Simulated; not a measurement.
Data:

CoPtO2:
```
CoPtO2
1.0
    1.42682     0.82378     5.96708
   -1.42682     0.82378     5.96708
    0.00000    -1.64755     5.96708
Pt Co O
1 1 2
Direct
  0.00000   0.00000   0.00000
  0.50000   0.50000   0.50000
  0.11234   0.11234   0.11234
  0.88766   0.88766   0.88766
```

This is the PBE-relaxed structure.

All from DFT-PBE with PAW potentials, unless another level is named. Predict the electronic character.

metallic (no gap).

Give the formation energy from the elements (no fitted shifts).

-0.82 eV/atom.

Give the density of states at the Fermi level.

0.12 states/eV per atom (mean over ±0.08 eV).

Space group R-3m. Symmetry was held in the PBE relaxation. The workflow began spin-polarised and lost its moments. No Hubbard U is applied. The compound may be a true metal, but semilocal functionals without U, or a wrong spin order, can also close a gap. The references are the lowest solids computed at this level, not always the standard phases (solids in place of the gases). Scalar-relativistic: spin–orbit coupling is off unless named, which matters more the heavier the elements.

Potentials: the later of the program's two PAW sets.
